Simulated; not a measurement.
How far is this Mg2Ni3Se5 from the hull?

Theory: DFT PBE, scalar-relativistic, plane waves, PAW. All cells share a 420 eV cutoff and Γ-centred k meshes spaced at most about 0.3 Å⁻¹ (about 0.25 or finer for metals, 2π included). No spin polarisation.

Formation energies are uncorrected and refer to the elements' standard structures at the same level.

All energies are static (0 K, no zero-point motion). No Hubbard U is applied to the 3d shell of Ni. The reference form of Se is held partly by dispersion forces, which this level lacks.


The candidate was reached from: Mg and Ni ordered on rock salt sites.

```cif
data_structure
_symmetry_space_group_name_H-M 'I4/mmm'
_symmetry_Int_Tables_number 139
_cell_length_a 3.6740
_cell_length_b 3.6740
_cell_length_c 26.1444
_cell_angle_alpha 90.000
_cell_angle_beta 90.000
_cell_angle_gamma 90.000
_cell_volume 352.91
loop_
_atom_site_label
_atom_site_type_symbol
_atom_site_symmetry_multiplicity
_atom_site_Wyckoff_symbol
_atom_site_fract_x
_atom_site_fract_y
_atom_site_fract_z
_atom_site_occupancy
Mg1 Mg 4 e 0.00000 0.00000 0.19787 1
Ni1 Ni 4 e 0.50000 0.50000 0.09619 1
Ni2 Ni 2 a 0.00000 0.00000 0.00000 1
Se1 Se 4 e 0.50000 0.50000 0.19342 1
Se2 Se 4 e 0.50000 0.50000 0.41068 1
Se3 Se 2 b 0.50000 0.50000 0.00000 1
```

The lowest competing mixture at this composition:

```tsv
phase	space group	source	share of atoms	ΔE_f (eV/atom)
MgSe	P6_3mc (No. 186)	Materials Project	0.4000	-1.261
Ni3Se2	R32 (No. 155)	COD	0.2500	-0.263
Ni3Se4	Fd-3m (No. 227)	Materials Project	0.3500	-0.307
```

Problem. What are the hull's energy here, the candidate's formation energy and its margin?

Solution. The hull lies at -0.678 eV/atom, the weighted sum of the last column. The candidate has -0.501 eV/atom, which is at least 177 meV/atom above it (176 meV/atom from unrounded values). The candidate matches no cell in the subsets of the Crystallography Open Database and the Materials Project at hand. Whether it is a true minimum wasn't tested by phonons.
